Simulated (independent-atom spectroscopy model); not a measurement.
## X-ray reflectivity of WSe₂ / MoS₂ / W / ZrN / Si

Model calculation of the specular X-ray reflectivity by Parratt recursion with Névot-Croce roughness and Henke factors; no beam divergence or background; θ is the grazing angle of incidence, not 2θ. Photon energy 17479.3 eV; layers from the top.

```
layer  density (g/cm³)  thickness (nm)  roughness of its top (nm)
 WSe₂             8.03            1.73                       0.42
 MoS₂             4.64            21.2                       0.53
    W            18.69            32.6                       0.94
  ZrN             7.03            15.3                       0.17
   Si             2.33       substrate                       0.78
```

| θ (°) | log₁₀ R |
| --- | --- |
| 0.06 | -0.02 |
| 0.07 | -0.03 |
| 0.08 | -0.03 |
| 0.09 | -0.04 |
| 0.1 | -0.04 |
| 0.11 | -0.05 |
| 0.12 | -0.06 |
| 0.13 | -0.07 |
| 0.14 | -0.11 |
| 0.15 | -0.24 |
| 0.16 | -0.26 |
| 0.17 | -0.12 |
| 0.18 | -0.14 |
| 0.19 | -0.19 |
| 0.2 | -0.26 |
| 0.21 | -0.24 |
| 0.22 | -0.19 |
| 0.23 | -0.20 |
| 0.24 | -0.26 |
| 0.25 | -0.42 |
| 0.26 | -0.73 |
| 0.27 | -0.89 |
| 0.28 | -0.93 |
| 0.29 | -1.01 |
| 0.3 | -0.97 |
| 0.31 | -1.32 |
| 0.32 | -1.73 |
| 0.33 | -1.87 |
| 0.34 | -2.09 |
| 0.35 | -1.98 |
| 0.36 | -2.02 |
| 0.37 | -1.74 |
| 0.38 | -1.60 |
| 0.39 | -1.86 |
| 0.4 | -2.72 |
| 0.41 | -2.55 |
| 0.42 | -2.90 |
| 0.43 | -2.46 |
| 0.44 | -2.14 |
| 0.45 | -2.51 |
| 0.46 | -2.47 |
| 0.47 | -2.15 |
| 0.48 | -2.34 |
| 0.49 | -3.26 |
| 0.5 | -3.45 |
| 0.51 | -3.07 |
| 0.52 | -4.65 |
| 0.53 | -2.69 |
| 0.54 | -2.38 |
| 0.55 | -2.77 |
| 0.56 | -3.48 |
| 0.57 | -2.74 |
| 0.58 | -2.92 |
| 0.59 | -4.48 |
| 0.6 | -3.18 |
| 0.61 | -3.03 |
| 0.62 | -3.67 |
| 0.63 | -3.37 |
| 0.64 | -2.85 |
| 0.65 | -3.00 |

The reflectivity stays below one half from 0.25° on. Away from its ends the grid shows 13 minima deeper than 0.02 in log₁₀ R, and log₁₀ R is -3.0 at 0.65°. Above the critical angle this step would barely resolve the fastest fringes.
